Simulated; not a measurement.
Sb$_{2}$Te$_{3}$ (Bi2Te3 type, space group R-3m)

```
Sb2Te3
1.0
    2.13805     1.23440     9.94161
   -2.13805     1.23440     9.94161
    0.00000    -2.46881     9.94161
Sb Te
2 3
Direct
  0.39906   0.39906   0.39906
  0.60094   0.60094   0.60094
  0.00000   0.00000   0.00000
  0.21017   0.21017   0.21017
  0.78983   0.78983   0.78983
```

Scan: atom 5 (Te, nearest neighbour Sb at 3.005 Å; its periodic images, 4.28 Å or more away, move with it) is displaced towards the nearest neighbour, direction (-0.711, 0.411, -0.570) in Cartesian axes, by s. The other atoms stay.

Level of theory: PBE-D3(BJ) (plane waves to 420 eV, PAW, scalar-relativistic). k mesh 7×7×7 (Γ-centred), Fermi-Dirac smearing 0.05 eV. As the smearing reaches across the gap at some points, energies and forces of such displacements shift with the k mesh and the smearing. F∥ is the force on the atom along that direction. Sb2Te3 was relaxed with its symmetry unable to fall. Spin-orbit coupling is left out, though Sb and Te are heavy.

| s (Å) | F∥ (eV/Å) |
|---|---|
| -0.600 | 1.352 |
| -0.480 | 1.147 |
| -0.360 | 0.968 |
| -0.240 | 0.741 |
| -0.120 | 0.425 |
| 0.000 | 0.001 |
| 0.120 | -0.564 |
| 0.240 | -1.316 |
| 0.360 | -2.345 |
| 0.480 | -3.827 |
| 0.600 | -6.045 |

Question: What is the force constant k = d²E/ds² of this move at s = 0?

Answer: 4.07 eV/Å². The forces along the line at the two nearest points give (0.425 − (-0.564)) / (2·0.120) = 4.12 eV/Å²; the next pair corrects for the finite step.

(A displaced cell: forces are minus the slopes of the energy, force constants its curvatures, and phonons follow from these.)
